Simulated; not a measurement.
PbI$_{2}$:
```xyz
6
Lattice="2.2970 1.3261 14.2837 -2.2970 1.3261 14.2837 0.0000 -2.6523 14.2837" Properties=species:S:1:pos:R:3 pbc="T T T"
Pb     0.0000     0.0000     0.0000
Pb     0.0000     0.0000    21.4256
I      0.0000     0.0000    37.5796
I      0.0000     0.0000     5.2716
I      0.0000     0.0000    30.4375
I      0.0000     0.0000    12.4137
```

DFT-r²SCAN+D4 with PAW potentials gives a gap of 2.68 eV without spin–orbit coupling, maximum at Γ, minimum at Γ.

What happens when spin–orbit coupling is switched on?

The gap decreases by 0.87 eV, to 1.81 eV; maximum at Γ, minimum at Γ.

Give the electron effective mass with spin–orbit coupling.

0.27, 0.27, 2.5 mₑ (principal values).

Give the hole effective mass with spin–orbit coupling.

0.71, 0.78, 0.78 mₑ (principal values).

Space group R-3m. The first step of the workflow began from a Materials Project structure, measured or hypothetical; the Crystallography Open Database files this formula in space group No. 166, but the cells were not matched. It is not the phase usual at ambient conditions (space group No. 164). The r²SCAN+D4 relaxation kept the symmetry of its start; whether a distortion lowers the energy is not shown.

Potentials: the later of the program's two PAW sets.
